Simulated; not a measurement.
Data:

CaTe:
Space group Fm-3m (No. 225); a = b = c = 6.209 Å, α = β = γ = 90.00°

```
atom  site  symmetry       x       y       z
----  ----  --------  ------  ------  ------
Ca      4a      m-3m  0.0000  0.0000  0.0000
Te      4b      m-3m  0.5000  0.5000  0.5000
```
(The calculation used a cell of 2 atoms; values per cell refer to that cell.)

This is the LDA-relaxed structure.

Problem. All from the unnamed program at the LDA level (PAW), unless another level is named. Give the hole effective mass, band 3 of 3 at the edge.

Solution. 0.14 along [100], 0.15 along [110], 0.15 along [111] (mₑ).

Problem. Predict the smallest direct gap on the standard path.

Solution. 2.40 eV.

Problem. Predict the formation energy from the elements (no fitted shifts).

Solution. -1.72 eV/atom.

Problem. Predict the hole effective mass, band 1 of 3 at the edge.

Solution. 0.60 along [100], 0.60 along [110], 0.52 along [111] (mₑ).

Problem. Next, the electron effective mass?

Solution. 0.23, 0.23, 1.4 mₑ (principal values).

Problem. What about the valence-band maximum?

Solution. at Γ.

Symmetry was held in the LDA relaxation; of distortions, only those at the zone centre were tested. The references are the lowest solids computed at this level, not always the standard phases. Spin–orbit coupling is left out wherever it is not named.

Potentials: the later of the program's two PAW sets.
